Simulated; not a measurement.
## Computed properties of LiSiN

LiSiN:
```xyz
6
Lattice="2.8160 0.0000 0.0000 -1.4080 2.4387 0.0000 0.0000 0.0000 9.2292" Properties=species:S:1:pos:R:3 pbc="T T T"
Li     0.0000     1.6258     2.4917
Li     1.4080     0.8129     7.1063
Si     0.0000     0.0000     0.1342
Si     0.0000     0.0000     4.7488
N      0.0000     1.6258     5.5955
N      1.4080     0.8129     0.9809
```

Space group P6_3mc (No. 186); conventional cell a = b = 2.816 Å, c = 9.229 Å, α = β = 90.00°, γ = 120.00°.

Method: the unnamed program at the PBEsol level (PAW). Geometry: relaxed at this level of theory. Other levels are named where they apply.

**Cell and energy**

- Volume per atom = 10.56 Å³
- Density = 2.57 g/cm³
- Formation energy from the elements (no fitted shifts) = -0.71 eV/atom

**Electronic structure**

Band gap: 1.04 eV (indirect)
Valence-band maximum: at K
Conduction-band minimum: at M (3 equivalent valleys)
Smallest direct gap on the standard path: 1.23 eV
Hole effective mass: 0.19, 0.19, 0.46 mₑ (principal values)

**Mechanics**

* **Bulk modulus (Birch–Murnaghan fit)**: 973 kbar
* **Pressure derivative B′**: 3.9
* **Elastic constants (relaxed ions, GPa)**: C11 = 329, C12 = 59.7, C13 = 8.7, C33 = 178, C44 = 33.7
* **Mechanical stability**: stable (all eigenvalues of C positive)
* **Hill bulk and shear moduli**: 104 and 75.4 GPa
* **Young's modulus**: 182 GPa
* **Poisson's ratio**: 0.21
* **Debye temperature from the elastic constants**: 812 K
* **Piezoelectric stress constants (proper, relaxed ions, C/m²)**: e15 = e24 = -0.10, e31 = e32 = 0.58, e33 = 0.04

**Dielectric response**

- Electronic dielectric constant ε∞ (DFPT): 11.5 (xx = yy), 6.35 (zz)
- Born charges (a third of the trace): Li +1.10, Si +1.87, N -2.97 e
- Largest static χ(2) component: 150 pm/V

The start of the workflow was typed in or built on a structure type; neither database checked (COD, Materials Project) lists it. Whether it is the stable phase at ambient conditions was not checked. The cell was relaxed with PBEsol under the symmetry of its start; whether a distortion lowers the energy is not shown. Signs of piezoelectric constants follow the polarity of the cell as given. The references are the lowest solids computed at this level, not always the standard phases (solids in place of the gases).

Potentials: the earlier of the program's two PAW sets. The files were generated under PBE; for other functionals the program regenerates the frozen cores, and for LDA and PBEsol the local potential too.
